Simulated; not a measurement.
Total density of states per atom from LDA (plane waves, PAW), in 0.25 eV bins, energy from the valence-band maximum:

(E (eV), states/eV/atom): (-7.85, 0.00); (-7.60, 0.00); (-7.35, 0.00); (-7.10, 0.00); (-6.85, 0.00); (-6.60, 0.00); (-6.35, 0.00); (-6.10, 0.00); (-5.85, 0.00); (-5.60, 0.00); (-5.35, 0.00); (-5.10, 0.00); (-4.85, 0.00); (-4.60, 0.00); (-4.35, 0.00); (-4.10, 0.00); (-3.85, 0.00); (-3.60, 0.00); (-3.35, 0.24); (-3.10, 1.15); (-2.85, 1.22); (-2.60, 0.65); (-2.35, 0.32); (-2.10, 0.61); (-1.85, 0.64); (-1.60, 0.83); (-1.35, 0.97); (-1.10, 1.19); (-0.85, 1.44); (-0.60, 1.76); (-0.35, 0.79); (-0.10, 0.20); (0.15, 0.00); (0.40, 0.00); (0.65, 0.00); (0.90, 0.00); (1.15, 0.00); (1.40, 0.00); (1.65, 0.00); (1.90, 0.00); (2.15, 0.00); (2.40, 0.00); (2.65, 0.00); (2.90, 0.01); (3.15, 0.02); (3.40, 0.03); (3.65, 0.05); (3.90, 0.22); (4.15, 0.59); (4.40, 0.89); (4.65, 0.89); (4.90, 0.65); (5.15, 0.40); (5.40, 0.27); (5.65, 0.85); (5.90, 0.88); (6.15, 0.85); (6.40, 0.81); (6.65, 0.46)

Q: Pick the material that matches.
A) Mg, bcc (W type)
B) ZnSe, zinc blende
C) CdTe, wurtzite
D) MgSe, wurtzite

A: D, MgSe, wurtzite. Top 1 eV of the valence band: Se 4p 97 %. Bottom 1 eV of the conduction band: Mg 3s 62 %, Se 4s 24 %, Se 4p 12 %. Projections are on Löwdin-orthogonalised atomic valence shells; empty p or d shells of many metals are not among them.

Space group P6_3mc (wurtzite). The workflow started from a Materials Project entry (that database holds measured and hypothetical structures alike); the Crystallography Open Database copy checked does not list it. COD files the formula under space group No. 225. Whether it is the stable phase at ambient conditions was not checked. The cell was relaxed with LDA under the symmetry of its start; its stability against distortions is not shown here. Spin–orbit coupling is left out wherever it is not named.

Potentials: the earlier of the program's two PAW sets. The files were generated under PBE; for other functionals the program regenerates the frozen cores, and for LDA and PBEsol the local potential too.
